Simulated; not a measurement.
Relaxed-ion elastic tensor of Y (bcc (W type), Im-3m) in GPa (Voigt order), DFT-PBEsol with PAW potentials; density 4.71 g/cm³, 31.35 Å³ per atom.

|  | 1 | 2 | 3 | 4 | 5 | 6 |
|---|---|---|---|---|---|---|
| 1 | 23.6 | 49.1 | 49.1 | 0.0 | 0.0 | 0.0 |
| 2 | 49.1 | 23.6 | 49.1 | 0.0 | 0.0 | 0.0 |
| 3 | 49.1 | 49.1 | 23.6 | 0.0 | 0.0 | 0.0 |
| 4 | 0.0 | 0.0 | 0.0 | 23.2 | 0.0 | 0.0 |
| 5 | 0.0 | 0.0 | 0.0 | 0.0 | 23.2 | 0.0 |
| 6 | 0.0 | 0.0 | 0.0 | 0.0 | 0.0 | 23.2 |

Question: Is the crystal mechanically stable?

Answer: No: the smallest eigenvalue of C is -25.5 GPa.

The start of the workflow was typed in or built on a structure type; neither database checked (COD, Materials Project) lists it. It is not the phase usual at ambient conditions (space group No. 194). Symmetry was held in the PBEsol relaxation. At this level the phase is dynamically unstable (imaginary phonons). No spin polarisation was allowed. As this level gives no gap, shear constants depend on the k-mesh and smearing (Fermi–Dirac, 0.1 eV here).

Potentials: the earlier of the program's two PAW sets. The files were generated under PBE; for other functionals the program regenerates the frozen cores, and for LDA and PBEsol the local potential too.
